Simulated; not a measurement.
A run. Input:

Input:
```yaml
crystal:
  lattice:
    - [-3.6434812593, 3.6434812593, 2.8153618957]
    - [3.6434812593, -3.6434812593, 2.8153618957]
    - [3.6434812593, 3.6434812593, -2.8153618957]
  atoms:
    - { symbol: Na, position: [0.6744356338, 0.8255643662, 0.5] }
    - { symbol: Na, position: [0.3255643662, 0.1744356338, 0.5] }
    - { symbol: Na, position: [0.8255643662, 0.3255643662, 0.1511287324] }
    - { symbol: Na, position: [0.1744356338, 0.6744356338, 0.8488712676] }
    - { symbol: Au, position: [0.25, 0.25, 0.0] }
    - { symbol: Au, position: [0.75, 0.75, 0.0] }
kpoints:
  mp_grid: { grid: [9, 9, 9] }
hamiltonian:
  xc: r2scan
  pseudopotentials: { kind: paw }
scf:
  occupations: { method: gaussian, width: 0.1 }
relax:
  f_tol: 0.01
  max_steps: 60
  cell: { stress_tol: 0.008 }
output: { eigenvalues: true }
```

Output (shortened):

```
Pseudopotential: Na, paw, valence charge 9
Pseudopotential: Au, paw, valence charge 19
Functional definition: r2SCAN
Crystal: 6 atoms, lattice volume = 149.495 Å³
Basis set: ecut = 500 eV, 3791 PW (Γ), exchange–correlation on 180×180×180 points (64 copies of the dense FFT grid, shifted against one another)
Bands: 45, of which v1, the nominal top of the filled ones, is band 37 counted from 1 (36 counted from 0)
Symmetry: 16 space group operations
Space group: I4/mcm (ITA 140), of the structure as read, at distance tolerance 5.3e-5 Å
k-points: 75 of 729
SCF iter   1: F=—  HF=-32283.200935 eV  |F-HF|=—  |Δ(HF+E_count)|=         —  Δρ=9.90e-3  dr2=1.92e-1  dr2_τ=3.02e-2  ethr=1.77e-3  ⟨swp⟩=7.8  Hψ=13062  notcnv=0  defer=19
preconditioner: auto → Kerker (q_TF=auto, 2.427 Å⁻¹)
SCF iter   2: F=—  HF=-32283.189107 eV  |F-HF|=—  |Δ(HF+E_count)|=   1.18e-2  Δρ=3.60e-3  dr2=4.13e-2  dr2_τ=3.85e-3  ethr=2.59e-4  ⟨swp⟩=2.7  Hψ=6230  notcnv=0  defer=196
SCF iter   3: F=—  HF=-32283.185106 eV  |F-HF|=—  |Δ(HF+E_count)|=   4.00e-3  Δρ=1.47e-3  dr2=8.82e-3  dr2_τ=2.42e-4  ethr=5.59e-5  ⟨swp⟩=2.6  Hψ=4610  notcnv=0  defer=196
SCF iter   4: F=—  HF=-32283.184586 eV  |F-HF|=—  |Δ(HF+E_count)|=   5.20e-4  Δρ=4.65e-4  dr2=6.37e-4  dr2_τ=1.47e-5  ethr=1.19e-5  ⟨swp⟩=2.0  Hψ=3906  notcnv=0  defer=196
SCF iter   5: F=—  HF=-32283.184587 eV  |F-HF|=—  |Δ(HF+E_count)|=   1.21e-6  Δρ=2.16e-4  dr2=8.80e-5  dr2_τ=8.90e-6  ethr=8.61e-7  ⟨swp⟩=2.0  Hψ=4156  notcnv=0  defer=196
SCF iter   6: F=—  HF=-32283.184551 eV  |F-HF|=—  |Δ(HF+E_count)|=   3.58e-5  Δρ=9.01e-5  dr2=7.72e-6  dr2_τ=2.97e-7  ethr=1.19e-7  ⟨swp⟩=2.0  Hψ=4925  notcnv=0  defer=196
SCF iter   7: F=—  HF=-32283.184558 eV  |F-HF|=—  |Δ(HF+E_count)|=   7.07e-6  Δρ=2.65e-5  dr2=1.41e-6  dr2_τ=7.96e-8  ethr=1.04e-8  ⟨swp⟩=2.0  Hψ=5972  notcnv=0  defer=196
SCF iter   8: F=—  HF=-32283.184559 eV  |F-HF|=—  |Δ(HF+E_count)|=   1.18e-6  Δρ=6.09e-6  dr2=1.30e-7  dr2_τ=3.90e-9  ethr=1.90e-9  ⟨swp⟩=2.0  Hψ=4171  notcnv=0  defer=196
SCF iter   9: F=-32283.184559 eV  HF=-32283.184559 eV  |F-HF|=2.92e-9  |Δ(HF+E_count)|=   1.06e-7  Δρ=2.36e-6  dr2=2.48e-8  dr2_τ=2.37e-10  ethr=1.35e-10  ⟨swp⟩=10.7  Hψ=14802  notcnv=0
SCF 1 converged in 9 iterations: F = -32283.184559 eV  dr2 = 2.48e-8
relax step   1: F+E_penalty+E_count = -32283.18455948 eV  Δ(F+E_penalty+E_count) = +0.000e0 eV  max|allowed force component| = 2.087e-3 eV/Å  Δτ_max = 0.0000 Å  P = -0.038 GPa  Ω = 149.495 Å³  (9 SCF iters, dr2 threshold 1.00e-7 eV, accepted)
Crystal: 6 atoms, lattice volume = 149.329 Å³
iter 1 solved again at ethr=2.02e-7 eV; its pass at ethr=3.10e-3 eV (dr2=1.50e-4 eV) is discarded
SCF iter   1: F=—  HF=-32283.184149 eV  |F-HF|=—  |Δ(HF+E_count)|=         —  Δρ=2.69e-4  dr2=1.51e-4  dr2_τ=3.96e-4  ethr=2.02e-7  ⟨swp⟩=2.2  Hψ=13838  notcnv=0
preconditioner: auto → Kerker (q_TF=auto, 2.427 Å⁻¹)
SCF iter   2: F=—  HF=-32283.184749 eV  |F-HF|=—  |Δ(HF+E_count)|=   6.00e-4  Δρ=1.59e-4  dr2=6.52e-5  dr2_τ=2.82e-6  ethr=2.02e-7  ⟨swp⟩=2.0  Hψ=5621  notcnv=0
SCF iter   3: F=—  HF=-32283.184734 eV  |F-HF|=—  |Δ(HF+E_count)|=   1.49e-5  Δρ=4.57e-5  dr2=1.18e-5  dr2_τ=4.62e-7  ethr=8.81e-8  ⟨swp⟩=1.6  Hψ=3440  notcnv=0
SCF iter   4: F=—  HF=-32283.184683 eV  |F-HF|=—  |Δ(HF+E_count)|=   5.17e-5  Δρ=2.14e-5  dr2=8.25e-7  dr2_τ=7.84e-8  ethr=1.60e-8  ⟨swp⟩=2.0  Hψ=4142  notcnv=0
SCF iter   5: F=—  HF=-32283.184683 eV  |F-HF|=—  |Δ(HF+E_count)|=   1.68e-7  Δρ=6.26e-6  dr2=2.00e-7  dr2_τ=2.07e-9  ethr=1.11e-9  ⟨swp⟩=2.9  Hψ=5572  notcnv=0
SCF iter   6: F=—  HF=-32283.184683 eV  |F-HF|=—  |Δ(HF+E_count)|=   2.32e-8  Δρ=3.01e-6  dr2=2.70e-8  dr2_τ=7.93e-10  ethr=2.70e-10  ⟨swp⟩=2.0  Hψ=3526  notcnv=0
SCF iter   7: F=-32283.184683 eV  HF=-32283.184683 eV  |F-HF|=3.53e-10  |Δ(HF+E_count)|=   7.68e-9  Δρ=1.27e-6  dr2=3.31e-9  dr2_τ=1.81e-10  ethr=3.55e-11  ⟨swp⟩=4.1  Hψ=11077  notcnv=0
SCF 2 converged in 7 iterations: F = -32283.184683 eV  dr2 = 3.31e-9
relax step   2: F+E_penalty+E_count = -32283.18468280 eV  Δ(F+E_penalty+E_count) = -1.233e-4 eV  max|allowed force component| = 1.432e-3 eV/Å  Δτ_max = 0.0018 Å  P = -0.004 GPa  Ω = 149.329 Å³  energy of the carried Pulay correction = +2.679e-5 eV  (7 SCF …
Crystal: 6 atoms, lattice volume = 149.279 Å³
iter 1 solved again at ethr=7.80e-8 eV; its pass at ethr=3.10e-3 eV (dr2=5.77e-5 eV) is discarded
SCF iter   1: F=—  HF=-32283.184420 eV  |F-HF|=—  |Δ(HF+E_count)|=         —  Δρ=1.94e-4  dr2=5.30e-5  dr2_τ=2.34e-4  ethr=7.80e-8  ⟨swp⟩=2.3  Hψ=13794  notcnv=0
preconditioner: auto → Kerker (q_TF=auto, 2.427 Å⁻¹)
SCF iter   2: F=—  HF=-32283.184758 eV  |F-HF|=—  |Δ(HF+E_count)|=   3.38e-4  Δρ=1.25e-4  dr2=2.90e-5  dr2_τ=1.25e-6  ethr=7.16e-8  ⟨swp⟩=2.0  Hψ=5551  notcnv=0
SCF iter   3: F=—  HF=-32283.184749 eV  |F-HF|=—  |Δ(HF+E_count)|=   9.29e-6  Δρ=2.70e-5  dr2=2.58e-6  dr2_τ=3.20e-7  ethr=3.92e-8  ⟨swp⟩=2.1  Hψ=5086  notcnv=0
SCF iter   4: F=—  HF=-32283.184708 eV  |F-HF|=—  |Δ(HF+E_count)|=   4.07e-5  Δρ=1.66e-5  dr2=4.79e-7  dr2_τ=5.14e-8  ethr=3.49e-9  ⟨swp⟩=2.3  Hψ=4529  notcnv=0
SCF iter   5: F=—  HF=-32283.184708 eV  |F-HF|=—  |Δ(HF+E_count)|=   7.60e-8  Δρ=6.21e-6  dr2=1.27e-7  dr2_τ=4.91e-9  ethr=6.47e-10  ⟨swp⟩=2.3  Hψ=5239  notcnv=0
SCF iter   6: F=—  HF=-32283.184708 eV  |F-HF|=—  |Δ(HF+E_count)|=   1.05e-8  Δρ=3.13e-6  dr2=2.27e-8  dr2_τ=9.74e-10  ethr=1.71e-10  ⟨swp⟩=1.9  Hψ=3471  notcnv=0
SCF iter   7: F=-32283.184708 eV  HF=-32283.184708 eV  |F-HF|=6.98e-10  |Δ(HF+E_count)|=   8.07e-9  Δρ=6.65e-7  dr2=1.10e-9  dr2_τ=3.51e-11  ethr=2.42e-12  ⟨swp⟩=3.0  Hψ=13727  notcnv=0
SCF 3 converged in 7 iterations: F = -32283.184708 eV  dr2 = 1.10e-9
relax step   3: F+E_penalty+E_count = -32283.18470803 eV  Δ(F+E_penalty+E_count) = -2.523e-5 eV  max|allowed force component| = 1.472e-4 eV/Å  Δτ_max = 0.0017 Å  P = +0.005 GPa  Ω = 149.279 Å³  energy of the carried Pulay correction = +3.491e-5 eV  (7 SCF …
Crystal: 6 atoms, lattice volume = 149.279 Å³
iter 1 solved again at ethr=6.65e-8 eV; its pass at ethr=3.10e-3 eV (dr2=4.92e-5 eV) is discarded
SCF iter   1: F=—  HF=-32283.184714 eV  |F-HF|=—  |Δ(HF+E_count)|=         —  Δρ=3.30e-6  dr2=2.98e-9  dr2_τ=1.44e-8  ethr=6.65e-8  ⟨swp⟩=3.3  Hψ=20939  notcnv=0
preconditioner: auto → Kerker (q_TF=auto, 2.427 Å⁻¹)
SCF iter   2: F=—  HF=-32283.184673 eV  |F-HF|=—  |Δ(HF+E_count)|=   4.08e-5  Δρ=1.81e-6  dr2=1.23e-9  dr2_τ=7.65e-10  ethr=4.03e-12  ⟨swp⟩=3.1  Hψ=8009  notcnv=0
SCF iter   3: F=—  HF=-32283.184673 eV  |F-HF|=—  |Δ(HF+E_count)|=   1.89e-9  Δρ=4.12e-7  dr2=4.05e-10  dr2_τ=5.54e-11  ethr=1.66e-12  ⟨swp⟩=2.0  Hψ=4422  notcnv=0
SCF iter   4: F=—  HF=-32283.184673 eV  |F-HF|=—  |Δ(HF+E_count)|=  1.38e-10  Δρ=2.21e-7  dr2=1.79e-10  dr2_τ=5.75e-12  ethr=1.00e-12  ⟨swp⟩=1.9  Hψ=3467  notcnv=0
SCF iter   5: F=—  HF=-32283.184673 eV  |F-HF|=—  |Δ(HF+E_count)|=  2.91e-11  Δρ=9.53e-8  dr2=3.29e-11  dr2_τ=5.64e-12  ethr=1.00e-12  ⟨swp⟩=1.9  Hψ=3466  notcnv=0
SCF iter   6: F=—  HF=-32283.184673 eV  |F-HF|=—  |Δ(HF+E_count)|=  2.18e-11  Δρ=6.14e-8  dr2=8.08e-12  dr2_τ=7.44e-13  ethr=1.00e-12  ⟨swp⟩=1.0  Hψ=3375  notcnv=0
SCF iter   7: F=-32283.184673 eV  HF=-32283.184673 eV  |F-HF|=7.28e-12  |Δ(HF+E_count)|=  7.28e-12  Δρ=1.70e-8  dr2=3.66e-13  dr2_τ=1.17e-13  ethr=1.00e-12  ⟨swp⟩=5.0  Hψ=14451  notcnv=0
SCF 4 converged in 7 iterations: F = -32283.184673 eV  dr2 = 3.66e-13
relax step   4: F+E_penalty+E_count = -32283.18467292 eV  Δ(F+E_penalty+E_count) = +3.511e-5 eV  max|allowed force component| = 1.415e-4 eV/Å  Δτ_max = 0.0000 Å  P = +0.005 GPa  Ω = 149.279 Å³  stress off target by 5.96e-3 GPa  SCF on the basis re-selected at …
basis re-selected at this cell: Δ(F+E_penalty+E_count) = +3.511e-5 eV, ΔP =  0.000 GPa vs the last step
the relaxation is at rest under the 16 symmetry operations that the run kept from its start: a minimum is not shown …
SCF converged after 7 iterations
Free energy (F): -32283.184673 eV
Harris-Foulkes:  -32283.184673 eV  (|F-HF|=7.28e-12)
Internal energy: -32283.177235 eV  (E = F + TS)
E sigma→0 (E₀):  -32283.180954 eV
Entropy (-TS):   -0.007438 eV (-1.240 meV/atom)
Fermi energy:    6.720778 eV
--- Per-component energies (eV) ---
  E_band       = -1790.845343
  E_kinetic    = 1695.499903
  E_local      = -11526.240483  (includes V_loc(G=0)·N_el)
  E_nonlocal   = 611.324210
  E_hartree    = 4581.376944
  E_xc         = -582.807955
  E_vxc        = -836.305793  (∫ρ·V_xc dr)
  E_paw        = -20531.790511  (= ΣΔE_a)
  E_vpaw       = -961.234913  (= ΣTr[D̂ρ^β])
  E_aug_tail   = 0.001458  (compensation charges beyond the density's cutoff)
  E_vtau       = 63.356429  (kinetic-family band-sum trace: ∫τ·v_τ [+ j·A + Jᵃ·Aᵃ] dr)
  E_ewald      = -6530.083085
  E_core_change = -0.457717  (= ΣΔE_core)
  E_smearing   = -0.007438  (= −TS)
  E_closure    =  0.000000  (closes the sum)
  Σ components = -32283.184673   (vs F -32283.184673, Δ=0.00e0)
  [band-id]    e_kinetic+e_local+e_nonlocal+2·e_hartree+e_vxc+e_vpaw+e_augmentation_tail+e_vtau = -1790.845301   (vs E_band -1790.845343, Δ=4.21e-5)
--- Forces (eV/Å), atoms counted from 1 ---
  atom   1  Na     0.00014152    -0.00014152     0.00000000
  atom   2  Na    -0.00014152     0.00014152     0.00000000
  atom   3  Na     0.00014152     0.00014152     0.00000000
  atom   4  Na    -0.00014152    -0.00014152     0.00000000
  atom   5  Au     0.00000000     0.00000000     0.00000000
  atom   6  Au     0.00000000     0.00000000     0.00000000
  max |Σ_I F_I| component: 4.34e-18 eV/Å
--- Stress (GPa, compression-positive) ---
        0.005964       0.000000       0.000000
        0.000000       0.005964       0.000000
        0.000000       0.000000       0.001780
  P = ⅓ Tr σ = 0.0046 GPa (0.046 kbar)
--- Band table (eV; the first three rows and the last of 75) ---
  k-point 0: bands = ["-100.9475", "-100.9407", "-51.8747", "-51.7834", "-51.7834", "-51.7681", "-51.7681", "-51.7042", "-48.3504", "-48.3485", "-48.3445", "-48.3445", "-18.8198", "-18.8198", "-18.8101", "-18.8042", "-18.7826", "-18.7826", "-18.7717", …
  k-point 1: bands = ["-100.9475", "-100.9407", "-51.8747", "-51.7834", "-51.7834", "-51.7681", "-51.7681", "-51.7042", "-48.3503", "-48.3485", "-48.3446", "-48.3445", "-18.8202", "-18.8199", "-18.8093", "-18.8045", "-18.7828", "-18.7825", "-18.7710", …
  k-point 2: bands = ["-100.9475", "-100.9407", "-51.8747", "-51.7834", "-51.7834", "-51.7681", "-51.7681", "-51.7042", "-48.3501", "-48.3485", "-48.3447", "-48.3445", "-18.8211", "-18.8202", "-18.8078", "-18.8042", "-18.7840", "-18.7821", "-18.7692", …
  k-point 74: bands = ["-100.9475", "-100.9407", "-51.8747", "-51.7835", "-51.7835", "-51.7681", "-51.7681", "-51.7042", "-48.3488", "-48.3487", "-48.3451", "-48.3449", "-18.8328", "-18.8118", "-18.8070", "-18.7935", "-18.7921", "-18.7833", "-18.7629", …
--- Relaxed structure (3 steps of the walk, 3 accepted, 1 SCFs on fresh bases) ---
  F+E_penalty+E_count = -32283.18467292 eV   max|allowed force component| = 1.415e-4 eV/Å   (the final SCF, on the basis selected at the relaxed cell)
  cell:  # Å, volume = 149.2794 Å³
    - [-3.64439942829482, 3.64439942829482, 2.8098808783652403]
    - [3.64439942829482, -3.64439942829482, 2.8098808783652403]
    - [3.64439942829482, 3.64439942829482, -2.8098808783652403]
  atoms:
    - { symbol: Na, position: [0.6740965825474647, 0.8259034174525354, 0.49999999999999994] }
    - { symbol: Na, position: [0.3259034174525353, 0.17409658254746466, 0.5] }
    - { symbol: Na, position: [0.8259034174525353, 0.32590341745253537, 0.15180683490507066] }
    - { symbol: Na, position: [0.17409658254746457, 0.6740965825474647, 0.8481931650949293] }
    - { symbol: Au, position: [0.25, 0.25, 0.0] }
    - { symbol: Au, position: [0.7499999999999999, 0.7499999999999999, 0.0] }
```

Cost: roughly 3 core-minutes on shared cores.

The workflow started from a Materials Project entry (that database holds measured and hypothetical structures alike); the Crystallography Open Database files this formula in space group No. 140, but the cells were not matched. Its standing as an ambient phase is unchecked. The r²SCAN relaxation kept the symmetry of its start; its stability against distortions is not shown here. Spin–orbit coupling is left out wherever it is not named.

Potentials: the later of the program's two PAW sets.

The program is a plane-wave DFT code.
